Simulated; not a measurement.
GaSn2N (R3m) was relaxed and computed twice (plane waves, PAW), once with PBE and once with PBEsol.

|  | run 1 | run 2 |
|---|---|---|
| cell | a = b = 3.798 Å, c = 20.920 Å, α = β = 90.00°, γ = 120.00° | a = b = 3.887 Å, c = 21.157 Å, α = β = 90.00°, γ = 120.00° |
| ΔH_f (eV/atom) | 0.31 | 0.35 |

Q: Which run used which functional?

A: Run 1 is PBEsol, run 2 is PBE.

Typed or built starts, not in the databases checked: GaSn2N, R3m (Ga on 3a, N on 3a, Sn on 3a, Sn on 3a). All cells were relaxed under the symmetry of their starts (and spin orders); stability against distortions was not tested throughout. Scalar-relativistic: spin–orbit coupling is off unless named, which matters more the heavier the elements.

Potentials: the earlier of the program's two PAW sets. The files were generated under PBE; for other functionals the program regenerates the frozen cores, and for LDA and PBEsol the local potential too.

The program is a plane-wave DFT code.

Formation energies count from the lowest solids of the elements computed at the same level, not from gases.
